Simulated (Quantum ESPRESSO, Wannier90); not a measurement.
**GeS2 (I-42d): Wannier90 run**

Structure: Materials Project mp-7582, symmetrised, not relaxed again. COD (Crystallography Open Database) has the formula in 5 space groups, this one among them (matched by group alone). Level: LDA, no spin polarisation, no spin-orbit coupling; pw.x of Quantum ESPRESSO at 63 Ry with PseudoDojo potentials, 6×6×6 k-points, Wannier90. Density: 8×8×8 mesh, cold smearing 0.01 Ry. Spin-orbit coupling, left out, would split the p-like bands by a few tenths of an eV.

On the energy scale of pw.x, whose zero is arbitrary, the valence-band maximum lies at 4.10 eV.

Input w.win:

```
num_bands = 33
num_wann = 20
exclude_bands = 1-14
num_iter = 800
conv_tol = 1.0e-6
conv_window = 4
dis_num_iter = 1000
dis_conv_tol = 1.0e-6
dis_froz_max = 8.02
write_hr = true
write_u_matrices = true
begin projections
f=-0.00538,0.00214,-0.00786: s;p
f=0.24349,-0.25466,0.48898: s;p
f=-0.38538,-0.35538,-0.25514: p
f=-0.10006,0.37193,0.24262: p
f=0.12854,0.09773,-0.24489: p
f=0.34754,-0.13496,0.24438: p
end projections
begin unit_cell_cart
ang
    5.6833800000    0.0000000000    0.0000000000
    0.0000000000    5.6833800000    0.0000000000
   -2.8416900000   -2.8416900000    4.4859300000
end unit_cell_cart
begin atoms_frac
Ge   0.0000000000  0.0000000000  0.0000000000
Ge   0.2500000000 -0.2500000000  0.5000000000
S   -0.3750000000 -0.3529300000 -0.2500000000
S   -0.1029300000  0.3750000000  0.2500000000
S    0.1250000000  0.1029300000 -0.2500000000
S    0.3529300000 -0.1250000000  0.2500000000
end atoms_frac
mp_grid = 6 6 6
begin kpoints
0.0000000000 0.0000000000 0.0000000000
0.0000000000 0.0000000000 0.1666666667
0.0000000000 0.0000000000 0.3333333333
... (213 more lines: the 6x6x6 mesh through Gamma)
end kpoints
```

Input of pw2wannier90.x that gives the overlap and projection files (equivalent; here they were cut from one run over all bands):

```
&inputpp
  outdir = './out'
  prefix = 'pwscf'
  seedname = 'w'
  write_amn = .true.
  write_mmn = .true.
/
```

Output w.wout (banner and timings cut):

```
                                    ------
                                    SYSTEM
                                    ------

                              Lattice Vectors (Ang)
                    a_1     5.683380   0.000000   0.000000
                    a_2     0.000000   5.683380   0.000000
                    a_3    -2.841690  -2.841690   4.485930

                   Unit Cell Volume:     144.89916  (Ang^3)

                        Reciprocal-Space Vectors (Ang^-1)
                    b_1     1.105537  -0.000000   0.700321
                    b_2    -0.000000   1.105537   0.700321
                    b_3     0.000000   0.000000   1.400643

 *----------------------------------------------------------------------------*
 |   Site       Fractional Coordinate          Cartesian Coordinate (Ang)     |
 +----------------------------------------------------------------------------+
 | ge   1   0.00000   0.00000   0.00000   |    0.00000   0.00000   0.00000    |
 | ge   2   0.25000  -0.25000   0.50000   |    0.00000  -2.84169   2.24296    |
 | s    1  -0.37500  -0.35293  -0.25000   |   -1.42084  -1.29541  -1.12148    |
 | s    2  -0.10293   0.37500   0.25000   |   -1.29541   1.42084   1.12148    |
 | s    3   0.12500   0.10293  -0.25000   |    1.42084   1.29541  -1.12148    |
 | s    4   0.35293  -0.12500   0.25000   |    1.29541  -1.42084   1.12148    |
 *----------------------------------------------------------------------------*
                                ------------
                                K-POINT GRID
                                ------------

             Grid size =  6 x  6 x  6      Total points =  216

 *---------------------------------- MAIN ------------------------------------*
 |  Number of Wannier Functions               :                20             |
 |  Number of Objective Wannier Functions     :                20             |
 |  Number of input Bloch states              :                33             |
 |  Output verbosity (1=low, 5=high)          :                 1             |
 |  Timing Level (1=low, 5=high)              :                 1             |
 |  Optimisation (0=memory, 3=speed)          :                 3             |
 |  Length Unit                               :               Ang             |
 |  Post-processing setup (write *.nnkp)      :                 F             |
 |  Using Gamma-only branch of algorithms     :                 F             |
 *----------------------------------------------------------------------------*
 *------------------------------- WANNIERISE ---------------------------------*
 |  Total number of iterations                :               800             |
 |  Number of CG steps before reset           :                 5             |
 |  Trial step length for line search         :             2.000             |
 |  Convergence tolerence                     :         0.100E-05             |
 |  Convergence window                        :                 4             |
 |  Iterations between writing output         :                 1             |
 |  Iterations between backing up to disk     :               100             |
 |  Write r^2_nm to file                      :                 F             |
 |  Write xyz WF centres to file              :                 F             |
 |  Write on-site energies <0n|H|0n> to file  :                 F             |
 |  Use guiding centre to control phases      :                 F             |
 |  Use phases for initial projections        :                 F             |
 *----------------------------------------------------------------------------*
 *------------------------------- DISENTANGLE --------------------------------*
 |  Using band disentanglement                :                 T             |
 |  Total number of iterations                :              1000             |
 |  Mixing ratio                              :             0.500             |
 |  Convergence tolerence                     :         1.000E-06             |
 |  Convergence window                        :                 3             |
 *----------------------------------------------------------------------------*
 *-------------------------------- PLOTTING ----------------------------------*
 |  Plotting Hamiltonian in WF basis          :                 T             |
 *----------------------------------------------------------------------------*

       ... (k-mesh section left out)

 Starting a new Wannier90 calculation ...

 Reading overlaps from w.mmn

 Reading projections from w.amn

 *------------------------------- DISENTANGLE --------------------------------*
 +----------------------------------------------------------------------------+
 |                              Energy  Windows                               |
 |                              ---------------                               |
 |                   Outer:   -5.02114  to   17.53443  (eV)                   |
 |                   Inner:   -5.02114  to    8.02000  (eV)                   |
 +----------------------------------------------------------------------------+
   Number of target bands to extract:   20

                   Unitarised projection of Wannier functions
                   ------------------------------------------
   A_mn = <psi_m|g_n> --> S = A.A^+ --> U = S^-1/2.A
   In dis_project... done
   Using an inner window (linner = T)
   In dis_proj_froz... done

                   Extraction of optimally-connected subspace
                   ------------------------------------------
 +---------------------------------------------------------------------+<-- DIS
 |  Iter     Omega_I(i-1)      Omega_I(i)      Delta (frac.)           |<-- DIS
 +---------------------------------------------------------------------+<-- DIS
       1      44.90995091      41.17835641       9.062E-02    <-- DIS
       2      42.24270399      40.08763766       5.376E-02    <-- DIS
       3      40.91396476      39.32881949       4.030E-02    <-- DIS
       4      39.92370279      38.77230732       2.970E-02    <-- DIS
       5      39.19118339      38.35465283       2.181E-02    <-- DIS
       6      38.64701111      38.03585890       1.607E-02    <-- DIS
       ... (lines left out)
     101      36.64016717      36.63997806       5.161E-06    <-- DIS
       ... (lines left out)
     128      36.63864048      36.63860451       9.817E-07    <-- DIS
     129      36.63861371      36.63858036       9.105E-07    <-- DIS
     130      36.63858821      36.63855733       8.429E-07    <-- DIS

             <<<      Delta < 1.000E-06  over  3 iterations     >>>
             <<< Disentanglement convergence criteria satisfied >>>

        Final Omega_I    36.63855733 (Ang^2)

 +----------------------------------------------------------------------------+

 Writing checkpoint file w.chk... done

 *------------------------------- WANNIERISE ---------------------------------*
 +--------------------------------------------------------------------+<-- CONV
 | Iter  Delta Spread     RMS Gradient      Spread (Ang^2)            |<-- CONV
 +--------------------------------------------------------------------+<-- CONV

 ------------------------------------------------------------------------------
 Initial State
  WF centre and spread    1  ( -0.008462,  0.041281, -0.032572 )     2.89389167
  WF centre and spread    2  (  0.000338, -0.000228,  0.033460 )     2.77500517
  WF centre and spread    3  (  0.007849, -0.000253, -0.047250 )     2.98970945
  WF centre and spread    4  ( -0.000607, -0.041199,  0.045935 )     2.99260762
  WF centre and spread    5  ( -0.004465, -2.836231,  2.196176 )     2.90261766
  WF centre and spread    6  (  0.000827, -2.841396,  2.291193 )     2.79963781
  WF centre and spread    7  (  0.003734, -2.842360,  2.290873 )     3.00759963
  WF centre and spread    8  ( -0.000513, -2.842122,  2.193032 )     3.00435553
  WF centre and spread    9  ( -1.423553, -1.307687, -1.120589 )     1.67824905
  WF centre and spread   10  ( -1.418422, -1.310090, -1.123099 )     1.81835916
  WF centre and spread   11  ( -1.425161, -1.476419, -1.124709 )     1.71747459
  WF centre and spread   12  ( -1.306219,  1.419702,  1.120189 )     1.67489288
  WF centre and spread   13  ( -1.477553,  1.419786,  1.119165 )     1.70473202
  WF centre and spread   14  ( -1.307947,  1.423699,  1.120935 )     1.81484301
  WF centre and spread   15  (  1.420674,  1.305829, -1.120943 )     1.67234200
  WF centre and spread   16  (  1.421270,  1.307904, -1.120276 )     1.80953244
  WF centre and spread   17  (  1.421030,  1.478225, -1.120053 )     1.69592753
  WF centre and spread   18  (  1.307343, -1.421316,  1.118804 )     1.67332301
  WF centre and spread   19  (  1.477732, -1.422148,  1.120638 )     1.70788040
  WF centre and spread   20  (  1.309621, -1.422159,  1.122030 )     1.81668609
  Sum of centres and spreads ( -0.002483,-11.367181,  8.962936 )    44.14966671

      0     0.441E+02     0.0000000000       44.1496666655  <-- CONV
        O_D=      0.0131753 O_OD=      7.4979340 O_TOT=     44.1496667 <-- SPRD
 ------------------------------------------------------------------------------
      1    -0.240E+00     0.4146449912       43.9098269510  <-- CONV
        O_D=      0.0118837 O_OD=      7.2593860 O_TOT=     43.9098270 <-- SPRD
      2    -0.188E+00     0.4545197145       43.7215650752  <-- CONV
        O_D=      0.0109778 O_OD=      7.0720300 O_TOT=     43.7215651 <-- SPRD
      3    -0.851E-01     0.3520519282       43.6364938111  <-- CONV
        O_D=      0.0100428 O_OD=      6.9878937 O_TOT=     43.6364938 <-- SPRD
      4    -0.584E-01     0.2682637959       43.5780753291  <-- CONV
        O_D=      0.0092064 O_OD=      6.9303116 O_TOT=     43.5780753 <-- SPRD
      5    -0.374E-01     0.2224407909       43.5406426238  <-- CONV
        O_D=      0.0083674 O_OD=      6.8937179 O_TOT=     43.5406426 <-- SPRD
       ... (lines left out)
    100    -0.265E-01     0.1529936606       40.5211139910  <-- CONV
        O_D=      0.0092153 O_OD=      3.8733413 O_TOT=     40.5211140 <-- SPRD
       ... (lines left out)
    200    -0.556E-04     0.0083579928       39.8621784078  <-- CONV
        O_D=      0.0075851 O_OD=      3.2160360 O_TOT=     39.8621784 <-- SPRD
       ... (lines left out)
    251    -0.597E-06     0.0008412022       39.8617157294  <-- CONV
        O_D=      0.0075708 O_OD=      3.2155876 O_TOT=     39.8617157 <-- SPRD
    252    -0.662E-06     0.0007348709       39.8617150672  <-- CONV
        O_D=      0.0075708 O_OD=      3.2155870 O_TOT=     39.8617151 <-- SPRD
    253    -0.654E-06     0.0014202341       39.8617144128  <-- CONV
        O_D=      0.0075706 O_OD=      3.2155865 O_TOT=     39.8617144 <-- SPRD
             <<<     Delta < 1.000E-06  over  4 iterations     >>>
             <<< Wannierisation convergence criteria satisfied >>>
 Final State
  WF centre and spread    1  ( -0.433531,  0.368579, -0.400968 )     2.43944055
  WF centre and spread    2  (  0.367588,  0.433740,  0.401040 )     2.43923483
  WF centre and spread    3  (  0.433508, -0.367511, -0.401379 )     2.43924504
  WF centre and spread    4  ( -0.368569, -0.434475,  0.399768 )     2.43978819
  WF centre and spread    5  ( -0.367041, -2.407240,  1.841027 )     2.43964389
  WF centre and spread    6  ( -0.434065, -3.209300,  2.644021 )     2.43962103
  WF centre and spread    7  (  0.433830, -2.473465,  2.643791 )     2.43964138
  WF centre and spread    8  (  0.367726, -3.275389,  1.840552 )     2.43932880
  WF centre and spread    9  ( -1.420704, -1.313284, -1.119772 )     1.66141038
  WF centre and spread   10  ( -1.419088, -1.317958, -1.121274 )     1.74250997
  WF centre and spread   11  ( -1.423759, -1.480189, -1.124032 )     1.68271239
  WF centre and spread   12  ( -1.313290,  1.421155,  1.122887 )     1.66135295
  WF centre and spread   13  ( -1.480390,  1.419796,  1.120212 )     1.68256841
  WF centre and spread   14  ( -1.317631,  1.421329,  1.121703 )     1.74243405
  WF centre and spread   15  (  1.421240,  1.313169, -1.121970 )     1.66168970
  WF centre and spread   16  (  1.420291,  1.317663, -1.121373 )     1.74224453
  WF centre and spread   17  (  1.421538,  1.480288, -1.121062 )     1.68241010
  WF centre and spread   18  (  1.313240, -1.420882,  1.121522 )     1.66174347
  WF centre and spread   19  (  1.480456, -1.422113,  1.121637 )     1.68227977
  WF centre and spread   20  (  1.317787, -1.418951,  1.121006 )     1.74241504
  Sum of centres and spreads ( -0.000865,-11.365038,  8.967337 )    39.86171446

         Spreads (Ang^2)       Omega I      =    36.638557326
        ================       Omega D      =     0.007570626
                               Omega OD     =     3.215586461
    Final Spread (Ang^2)       Omega Total  =    39.861714413
```
